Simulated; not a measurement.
ZrTa (CsCl type), relaxed with PBEsol (plane waves, PAW): a = 3.3966 Å, b = 3.3966 Å, c = 3.3966 Å, α = 90.00°, β = 90.00°, γ = 90.00°.

- ΔH_f (eV/atom): 0.20
- B₀ by P(V) fit (GPa): 138
- K_Hill (GPa): 139
- G_Hill (GPa): 28.7
- Θ_D (K): 197

Problem. The same phase is relaxed and computed with r²SCAN in the same code. What are the cell and these values now?

Solution. a = b = c = 3.435 Å, α = β = γ = 90.00°.

ΔH_f (eV/atom): 0.24
B₀ by P(V) fit (GPa): 134
K_Hill (GPa): 134
G_Hill (GPa): 25.2
Θ_D (K): 186

Typed or built starts, not in the databases checked: ZrTa, CsCl type. All cells were relaxed under the symmetry of their starts (and spin orders); stability against distortions was not tested throughout. Rows with no word on spin ran without spin polarisation. Spin–orbit coupling is left out wherever it is not named.

Potentials: the earlier of the program's two PAW sets. The files were generated under PBE; for other functionals the program regenerates the frozen cores, and for LDA and PBEsol the local potential too.

The program is a plane-wave DFT code.

Formation energies count from the lowest solids of the elements computed at the same level, not from gases.
